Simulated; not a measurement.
Consider the following.

TaCo:
```xyz
4
Lattice="0.0000 3.0343 3.0343 3.0343 0.0000 3.0343 3.0343 3.0343 0.0000" Properties=species:S:1:pos:R:3 pbc="T T T"
Ta     1.5172     1.5172     1.5172
Co     0.0000     0.0000     0.0000
Ta     4.5515     4.5515     4.5515
Co     3.0343     3.0343     3.0343
```
The run is spin-polarised; directions of the spins, atom by atom: 0 ↑ 0 ↓.

This is the PBEsol-relaxed structure.

Q: All from DFT-PBEsol with PAW potentials, unless another level is named. Give the formation energy from the elements (no fitted shifts).

A: -0.11 eV/atom.

Q: Next, the density of states at the Fermi level?

A: 1.1 states/eV per atom (mean over ±0.08 eV).

Space group Pm-3m (CsCl type). The workflow started from a Materials Project entry (that database holds measured and hypothetical structures alike); the Crystallography Open Database copy checked does not list it. Whether it is the stable phase at ambient conditions was not checked. The cell was relaxed with PBEsol under the symmetry of its start, as lowered by the spin order. At this level the phase is mechanically unstable. The final state is antiferromagnetic, chosen from 4 collinear starts compared on coarse meshes (ties went to the first, and starts can fall back to one state), not a proven ground state. The references are the lowest solids computed at this level, not always the standard phases. Scalar-relativistic: spin–orbit coupling is off unless named, which matters more the heavier the elements.

Potentials: the later of the program's two PAW sets.
